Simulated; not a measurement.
**Does relaxation matter for the field gradients of Bi2S3?**

Start: a computed structure from the Materials Project (it need not be an observed phase), taken as it stands.

```cif
data_Bi2S3
_symmetry_space_group_name_H-M 'Pnma'
_symmetry_Int_Tables_number 62
_cell_length_a 11.5936
_cell_length_b 3.9978
_cell_length_c 11.1606
_cell_angle_alpha 90.000
_cell_angle_beta 90.000
_cell_angle_gamma 90.000
loop_
_atom_site_label
_atom_site_type_symbol
_atom_site_symmetry_multiplicity
_atom_site_Wyckoff_symbol
_atom_site_fract_x
_atom_site_fract_y
_atom_site_fract_z
Bi1 Bi 4 c 0.0176 0.2500 0.3263
Bi5 Bi 4 c 0.1565 0.7500 0.0326
S9 S 4 c 0.4518 0.7500 0.3712
S13 S 4 c 0.1216 0.7500 0.4436
S17 S 4 c 0.7106 0.2500 0.3087
```

One atom of each set is listed.

The numbers come from a DFT calculation (r2SCAN, plane waves and PAW, scalar-relativistic, 500 eV cutoff, Γ-centred 3×7×3 k-points, Fermi–Dirac smearing 0.01 eV).

The largest force at the start is 0.051 eV/Å. Relaxing the ions at fixed cell moves them by 0.007 Å at most (atom 12, S) and 0.005 Å rms.

```tsv
site	moved (Å)	first shell before	first shell after	V_zz before (10²¹ V/m²)	η before
Bi1	0.005	6 S at 2.68–3.07 Å	6 S at 2.67–3.08 Å	-12.61	0.81
Bi5	0.004	5 S at 2.60–2.97 Å; also 2 S at 3.41 Å	5 S at 2.60–2.97 Å; also 2 S at 3.41 Å	-25.0	0.11
S9	0.007	5 Bi at 2.60–3.07 Å	5 Bi at 2.60–3.08 Å	5.31	0.73
S13	0.005	5 Bi at 2.68–3.41 Å	2 Bi at 2.67 Å; also 1 Bi at 3.04 Å	-9.39	0.29
S17	0.002	3 Bi at 2.70–2.74 Å	3 Bi at 2.69–2.74 Å	-3.37	0.31
```

Question: How do the gradients change?

Answer: 

```
site  V_zz after  η after  change of V_zz
 Bi1      -12.83     0.83           -0.22
 Bi5       -25.8     0.10           -0.88
  S9        5.43     0.71           +0.12
 S13       -9.47     0.31           -0.08
 S17       -3.40     0.31           -0.03
```

The largest change of V_zz is on Bi5, from -25.0 to -25.8. In per cent, |V_zz| changes by +2 to +4 on Bi, +1 to +2 on S (all sites that start above 0.5).

Spin–orbit coupling is left out, which by the program's warning shifts gradients at and beside heavy atoms such as Bi by some per cent, and by up to a factor of two.

Of two timed runs behind this (inputs of 20 atoms), the shorter took 59 s of wall time and the longer 2.5 min, on 4 threads of Arm Neoverse V1. Launch command: `dft run input.yaml --threads 4 --pin off --max-ram 8192MiB --backend cpu --events-out ev --progress --plain --runs-dir out`. The hosts were shared with other jobs. The program was a development build.
